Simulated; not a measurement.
Input:

RbGdSe$_{2}$:
```
CELL_PARAMETERS angstrom
      2.13491     1.23259     7.94932
     -2.13491     1.23259     7.94932
      0.00000    -2.46518     7.94932
ATOMIC_POSITIONS crystal
  Se 0.23248 0.23248 0.23248
  Se 0.76752 0.76752 0.76752
  Gd 0.50000 0.50000 0.50000
  Rb 0.00000 0.00000 0.00000
```
Starting moments (μB, in the order of the atoms Se Se Gd Rb): 0.0 0.0 7.1 0.0.

This is the r²SCAN-relaxed structure. Tensor components refer to the Cartesian frame of this cell.

Question: All from r²SCAN (plane waves, PAW), unless another level is named. Give the hole effective mass for the lighter of the two bands that meet at the valence edge.

Answer: 0.20 along x, 2.3 along z (mₑ).

Question: And the band gap?

Answer: 2.05 eV (indirect).

Question: Next, the weight of the conduction-edge state by species (Voronoi cells)?

Answer: Gd 52 %, Se 35 %, Rb 13 %.

Question: What about the weight of the valence-edge state by species (Voronoi cells)?

Answer: Se 92 %, Gd 7 %.

Question: Next, the valence-band maximum?

Answer: at Γ.

Space group R-3m. The workflow started from an entry of the Crystallography Open Database (COD, 153 K). Its standing as an ambient phase is unchecked. The r²SCAN relaxation kept the symmetry of its start; whether a distortion lowers the energy is not shown. Magnetic state: ferromagnetic, the only order run, not a proven ground state. The cell computed holds one magnetic atom, so no antiferromagnetic order was within reach. The Gd 4f shell is half filled with all spins parallel, which leaves no choice of 4f orbital occupation. No Hubbard U is applied. Scalar-relativistic: spin–orbit coupling is off unless named, which matters more the heavier the elements.

Potentials: the later of the program's two PAW sets.
